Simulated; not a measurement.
Ga$_{3}$Ni$_{2}$:
```
Ga3Ni2
1.0
    4.07700     0.00000     0.00000
   -2.03850     3.53078     0.00000
    0.00000     0.00000     4.91699
Ga Ni
3 2
Direct
  0.66667   0.33333   0.36027
  0.33333   0.66667   0.63973
  0.00000   0.00000   0.00000
  0.66667   0.33333   0.85875
  0.33333   0.66667   0.14125
```

Relaxed with PBE. Special points in fractions of this cell's reciprocal vectors: Γ (0.000, 0.000, 0.000); M (0.500, 0.000, 0.000); K (0.333, 0.333, 0.000); A (0.000, 0.000, 0.500); L (0.500, 0.000, 0.500); H (0.333, 0.333, 0.500).

List the band energies nearest the Fermi level at these points for the unnamed program at the PBE level (PAW).

In eV from the Fermi level; about four levels below and three above (degenerate sets whole), none deeper than 8.9 eV; points with the same levels are listed once.

```csv
k,below,above
Γ,-1.46 -1.46 -1.31 -0.98,1.40 1.40 2.94
M,-1.67 -1.36 -1.35 -1.26,0.96 1.18 3.12
K,-1.59 -1.59 -0.89 -0.89,1.24 1.98 1.98
A,-1.61 -1.61 -1.55 -1.55,1.34 2.65 2.65
L,-1.49 -1.45 -0.99 -0.21,1.41 1.65 2.61
H,-1.47 -1.21 -1.21 -0.10,6.07 6.89 6.89
```

Space group P-3m1 (La2O3 or Ni2Al3 type). The workflow started from a Materials Project entry (that database holds measured and hypothetical structures alike); the Crystallography Open Database files this formula in space group No. 164, but the cells were not matched. Whether it is the stable phase at ambient conditions was not checked. The cell was relaxed with PBE under the symmetry of its start; of distortions, only those at the zone centre were tested. The run is not spin-polarised. Spin–orbit coupling is left out wherever it is not named.

Potentials: the later of the program's two PAW sets.
